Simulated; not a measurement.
GdAl₂Si₂:
```xyz
5
Lattice="4.2141 0.0000 0.0000 -2.1071 3.6495 0.0000 0.0000 0.0000 6.6393" Properties=species:S:1:pos:R:3 pbc="T T T"
Gd     0.0000     0.0000     0.0000
Al     0.0000     2.4330     4.2702
Al     2.1071     1.2165     2.3691
Si     0.0000     2.4330     1.7336
Si     2.1071     1.2165     4.9057
```
The run is spin-polarised; directions of the spins, atom by atom: ↑ 0 0 0 0.

Relaxed with PBE (plane waves, PAW). Indices refer to the conventional cell of P-3m1, a = b = 4.214 Å, c = 6.639 Å, α = β = 90.00°, γ = 120.00°.

Question: Simulate the powder diffraction pattern (Mo Kα, λ = 0.71073 Å; lines above 1 %) up to 2θ = 45°.

Answer: Simulated powder pattern, Mo Kα, λ = 0.71073 Å (kinematic, ideal powder, no thermal factors, no anomalous dispersion; the 30 strongest lines at most, above 1 %, up to 2θ = 45°):

```
2θ (°)  d (Å)  I/Imax (%)                    hkl
------  -----  ----------  ---------------------
6.14    6.639          37                 (0001)
11.18   3.650          21             (1 0 -1 0)
12.29   3.320         4.1                 (0002)
12.76   3.198         100  (0 1 -1 1)+(1 0 -1 1)
16.64   2.456          63  (0 1 -1 2)+(1 0 -1 2)
18.48   2.213         9.9                 (0003)
19.42   2.107          39             (1 1 -2 0)
20.38   2.008          14             (1 1 -2 1)
21.65   1.892          17  (1 0 -1 3)+(0 1 -1 3)
23.05   1.779         5.4             (1 1 -2 2)
23.30   1.760          21  (2 0 -2 1)+(0 2 -2 1)
25.68   1.599          19  (2 0 -2 2)+(0 2 -2 2)
26.93   1.526          20             (1 1 -2 3)
27.21   1.511        10.0  (1 0 -1 4)+(0 1 -1 4)
29.24   1.408         7.0  (0 2 -2 3)+(2 0 -2 3)
30.51   1.351          18  (1 2 -3 1)+(2 1 -3 1)
31.63   1.304         7.1             (1 1 -2 4)
32.40   1.274          19  (1 2 -3 2)+(2 1 -3 2)
33.09   1.248         7.8  (0 1 -1 5)+(1 0 -1 5)
33.65   1.228         5.1  (0 2 -2 4)+(2 0 -2 4)
33.97   1.217         7.5             (3 0 -3 0)
35.34   1.171         7.7  (2 1 -3 3)+(1 2 -3 3)
38.66   1.074         4.7  (2 0 -2 5)+(0 2 -2 5)
38.94   1.066         6.2  (3 0 -3 3)+(0 3 -3 3)
39.14   1.061         6.2  (2 1 -3 4)+(1 2 -3 4)
39.43   1.054         4.5             (2 2 -4 0)
41.60   1.001         6.6  (3 1 -4 1)+(1 3 -4 1)
43.07   0.968         7.2  (3 1 -4 2)+(1 3 -4 2)
43.61   0.957         6.2  (1 2 -3 5)+(2 1 -3 5)
43.87   0.951         4.1             (2 2 -4 3)
```

The workflow started from an entry of the Crystallography Open Database (COD). Its standing as an ambient phase is unchecked. The PBE relaxation kept the symmetry of its start; its stability against distortions is not shown here. The final state is ferromagnetic, chosen from 4 collinear starts compared on coarse meshes (ties went to the first, and starts can fall back to one state), not a proven ground state. Caveat: open 4f shells can settle in a state that is not the lowest. No Hubbard U is applied. Scalar-relativistic: spin–orbit coupling is off unless named, which matters more the heavier the elements.

Potentials: the later of the program's two PAW sets.
